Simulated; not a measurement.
One crystal and one scan (frozen-phonon scan) at two levels, PBE (plane waves to 420 eV, PAW, scalar-relativistic) and r2SCAN (plane waves to 500 eV, PAW, scalar-relativistic), each from its own relaxed cell and on its own mesh. The cell shown is that of PBE.

Relaxed NbN (rock salt):

```
NbN
1.0
    0.00000     4.42125     4.42125
    2.21063     2.21063     4.42125
    2.21063     2.21063     0.00000
N Nb
2 2
Direct
  0.00000   0.00000   0.00000
  0.50000   0.00000   0.00000
  0.00000   0.50000   0.50000
  0.50000   0.50000   0.50000
```

A phonon eigenvector at X = (0.5, 0.5, 0.0) is frozen into this cell: atom i moves by Q times the vector below, so Q is the largest atomic displacement, in Å. The cell is held. It is one choice among 2 degenerate patterns. (q is in reciprocal vectors of the primitive cell; the cell shown is doubled to hold the pattern.)

| atom | x | y | z |
|---|---|---|---|
| N1 | 0.000 | -0.955 | 0.000 |
| N2 | 0.000 | 0.955 | 0.000 |
| Nb3 | 0.000 | 1.000 | 0.000 |
| Nb4 | 0.000 | -1.000 | 0.000 |

NbN is run without spin polarisation. NbN was relaxed with its symmetry unable to fall. This is a high-temperature form of NbN. With partly filled bands, energies and forces of such displacements shift with the k mesh and the smearing. Percentages come from the unrounded values.

Results of PBE:

```
Item                                                                                                   Value
----------------------------------  ------------------------------------------------------------------------
Lattice constant a (Å)                                                                                 4.421
Depth of the well (fit) (meV/cell)                                                                        36
Shape of the curve                  a double well: the undisplaced structure is a maximum between two minima
```

Q: What does r2SCAN give for the same quantities?

A: 
```json
[
 {"quantity": "Lattice constant a (Å)", "r2SCAN": "4.411", "PBE − r2SCAN": "+0.010 (+0.2 %)"},
 {"quantity": "Depth of the well (fit) (meV/cell)", "r2SCAN": "57", "PBE − r2SCAN": "-21 (-37 %)"}
]
```

PBE gives the higher value for: lattice constant a. PBE gives the lower value for: depth of the well. Both give the same shape of the curve: a double well: the undisplaced structure is a maximum between two minima. Neither level is exact: the differences show how much the result hangs on the functional.

(A displaced cell: forces are minus the slopes of the energy, force constants its curvatures, and phonons follow from these.)
